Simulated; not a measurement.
A starting guess for TeO₂:

```
CELL_PARAMETERS angstrom
      3.72407     0.00000     0.00000
      0.00000     3.72407     0.00000
      0.00000     0.00000     5.35852
ATOMIC_POSITIONS crystal
  Te 0.00000 0.00000 0.00000
  Te 0.50000 0.50000 0.50000
  O  0.00000 0.50000 0.20330
  O  0.00000 0.50000 0.70330
  O  0.50000 0.00000 0.29670
  O  0.50000 0.00000 0.79670
```

Question: What pressure and largest force component does the unnamed program at the PBE level (PAW) find here?

Answer: 12.8 GPa and 0.25 eV/Å.

Question: Cell and atoms are relaxed under the start's symmetry. What changes?

Answer: The volume grows by 6.7 % and the energy changes by -34 meV/atom; space group P4_2/nmc. Structure at the end of this first relaxation, on a coarse k-mesh:
```
CELL_PARAMETERS angstrom
      3.80722     0.00000     0.00000
      0.00000     3.80722     0.00000
      0.00000     0.00000     5.47224
ATOMIC_POSITIONS crystal
  Te 0.00000 0.00000 0.00000
  Te 0.50000 0.50000 0.50000
  O  0.00000 0.50000 0.20870
  O  0.00000 0.50000 0.70870
  O  0.50000 0.00000 0.29130
  O  0.50000 0.00000 0.79130
```

The cell is a constructed one: a structure type filled with these elements; neither database checked (COD, Materials Project) lists it. COD files the formula under space group No. 19, 61, 92, 136, so this cell is another polymorph or a model. Whether it is the stable phase at ambient conditions was not checked. The PBE relaxation kept the symmetry of its start; its stability against distortions is not shown here. Spin–orbit coupling is left out wherever it is not named.

Potentials: the later of the program's two PAW sets.
